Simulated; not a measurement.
The relaxed structure here is a generated cell of Hf3N4: the first start was made by a random draw of sites in a space group, and the end was not matched to a known phase here, so it may be hypothetical.

One stationary structure of Hf3N4. Calculation: PBEsol (plane waves to 420 eV, PAW, scalar-relativistic).

```cif
data_Hf3N4
_chemical_formula_sum 'Hf3 N4'
_space_group_name_H-M_alt 'P 1'
_space_group_IT_number 1
_cell_length_a 3.16717
_cell_length_b 5.62164
_cell_length_c 5.62164
_cell_angle_alpha 57.713
_cell_angle_beta 90.000
_cell_angle_gamma 90.000
loop_
_space_group_symop_operation_xyz
  'x, y, z'
loop_
_atom_site_label
_atom_site_type_symbol
_atom_site_fract_x
_atom_site_fract_y
_atom_site_fract_z
_atom_site_occupancy
Hf1 Hf 0.50000 0.81583 0.81583 1
Hf2 Hf 0.00000 0.19708 0.19708 1
Hf3 Hf 0.00000 0.52451 0.52451 1
N1 N 0.00000 0.61265 0.11716 1
N2 N 0.50000 0.86346 0.39198 1
N3 N 0.00000 0.11716 0.61265 1
N4 N 0.50000 0.39198 0.86346 1
```

Q: Determine the symmetry and give the standard cell with its independent sites.

A: Space group Amm2 (No. 38); a = 3.1672 Å, b = 5.4262 Å, c = 9.8472 Å, α = 90.00°, β = 90.00°, γ = 90.00°

```csv
atom,site,symmetry,x,y,z
Hf,2b,mm2,0.5000,0.5000,0.3158
Hf,2a,mm2,0.0000,0.0000,0.1971
Hf,2a,mm2,0.0000,0.0000,0.5245
N,4d,m..,0.0000,0.2477,0.3649
N,4e,m..,0.5000,0.2643,0.1277
```

Q: Give the shortest distances between elements (the closest pairs, up to four, under 3.6 Å).

A: Hf–N 2.07 Å; N–N 2.56 Å; Hf–Hf 3.17 Å.

The volume per atom is 12.09 Å³. The band gap is zero (metallic). The density of states at the Fermi level is about 0.074 states/eV/atom (0.05 eV Fermi–Dirac broadening, 15×10×10 k-mesh).

No spin polarisation in the result.

It was reached from a disturbed copy of a I4/mmm (No. 139) cell, against which it lies -2.02 eV/atom.
